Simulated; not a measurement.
Si (hcp (Mg type), P6_3/mmc) at seven volumes, plane-wave PAW PBEsol, shape and atoms relaxed at each. One row is withheld.

```json
[
 {"V (Å³/atom)": "12.689", "P (GPa)": "11.23"},
 {"V (Å³/atom)": "13.108", "P (GPa)": "6.84"},
 {"V (Å³/atom)": "13.526", "P (GPa)": "3.09"},
 {"V (Å³/atom)": "13.944", "P (GPa)": "0.00"},
 {"V (Å³/atom)": "14.363", "P (GPa)": "-2.58"},
 {"V (Å³/atom)": "14.781", "P (GPa)": "-4.89"},
 {"V (Å³/atom)": "15.199", "P (GPa)": "?"}
]
```

Q: Fit the shown pressures and predict the withheld one.

A: Third-order Birch–Murnaghan: P = (3/2)B₀(x^(7/2) − x^(5/2))[1 + (3/4)(B′ − 4)(x − 1)] with x = (V₀/V)^(2/3). Least squares on the six rows gives V₀ = 13.945 Å³/atom, B₀ = 95.51 GPa, B′ = 4.64. At V = 15.199, x = 0.9442 and P = -6.74 GPa. The run itself gave -6.79 GPa.

The start of the workflow was typed in or built on a structure type; the Crystallography Open Database copy checked does not list it. It is not the phase usual at ambient conditions (space group No. 227). Symmetry was held in the PBEsol relaxation; its stability against distortions is not shown here.

Potentials: the earlier of the program's two PAW sets. The files were generated under PBE; for other functionals the program regenerates the frozen cores, and for LDA and PBEsol the local potential too.
